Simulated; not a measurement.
(111) slab cut from the bulk of BaTiO₃, 15 Å of vacuum:

```
CELL_PARAMETERS angstrom
5.61424 0.00000 0.00000
-2.80712 4.86208 0.00000
0.00000 0.00000 24.16802
ATOMIC_POSITIONS crystal
Ti 0.66667 0.33333 0.31033
Ba 0.00000 0.00000 0.35775
O 0.50000 0.50000 0.35775
O 0.50000 0.00000 0.35775
O 0.00000 0.50000 0.35775
Ti 0.33333 0.66667 0.40516
Ba 0.66667 0.33333 0.45258
O 0.16667 0.83333 0.45258
O 0.16667 0.33333 0.45258
O 0.66667 0.83333 0.45258
Ti 0.00000 0.00000 0.50000
Ba 0.33333 0.66667 0.54742
O 0.83333 0.16667 0.54742
O 0.83333 0.66667 0.54742
O 0.33333 0.16667 0.54742
Ti 0.66667 0.33333 0.59484
Ba 0.00000 0.00000 0.64225
O 0.50000 0.50000 0.64225
O 0.50000 0.00000 0.64225
O 0.00000 0.50000 0.64225
Ti 0.33333 0.66667 0.68967
```

Computed with DFT PBEsol, scalar-relativistic, plane waves, PAW. Settings: cutoff 420 eV, Γ-centred mesh 6×6×1 on the computed 21-atom cell, Gaussian smearing of 0.05 eV; no spin polarisation. A dipole correction removes the field between periodic images along c.

This base run converges in 12 iterations with a largest force of 5.756 eV/Å and a work function of 3.56 eV on the top face.

One setting at a time is then changed, some of them on purpose to poor values; changes count from the base run, energies are extrapolated to zero smearing, atoms stay where they are, a change of functional drops any dispersion correction, and risky runs are capped at 50 to 100 iterations. The slab isn't stoichiometric (Ba4Ti5O12).

Question: What happens with occupations fermi-dirac 0.025 eV?

Answer: It converges in 11 iterations; ΔE (meV/atom) 0.0, Δφ top (eV) 0.00, largest force (eV/Å) 5.752, largest change of a force (eV/Å) 0.003.

Question: What happens with cutoff 120 eV?

Answer: It converges in 18 iterations; ΔE (meV/atom) +33706.0, Δφ top (eV) +0.97, largest force (eV/Å) 2.772, largest change of a force (eV/Å) 2.983.

Question: What happens with no dipole correction, vacuum of 15 Å?

Answer: It converges in 11 iterations; ΔE (meV/atom) 0.0, largest force (eV/Å) 5.756, largest change of a force (eV/Å) 0.000.

Question: What happens with dipole ramp at c = 0.73?

Answer: It converges in 33 iterations; ΔE (meV/atom) +66.0, largest force (eV/Å) 6.733, largest change of a force (eV/Å) 0.977. The vacuum level falls under the Fermi level and electrons spill into the vacuum, so these numbers aren't the slab's own response.

Question: What happens with field of 0.6 V/Å along c?

Answer: It converges in 28 iterations; ΔE (meV/atom) -18.6, largest force (eV/Å) 5.758, largest change of a force (eV/Å) 0.059.

Spin-orbit coupling is left out, which matters for the bands of heavy elements. Spin polarisation was left out, and a magnetic state may lie lower. In some of the runs (cutoff 120, ramp position 0.73, field 0.6, field -0.3) charge leaks into the vacuum, so their work functions can be off.

Cost: 9 runs of about 26 core-minutes in all, on Arm Neoverse V1 (shared hosts).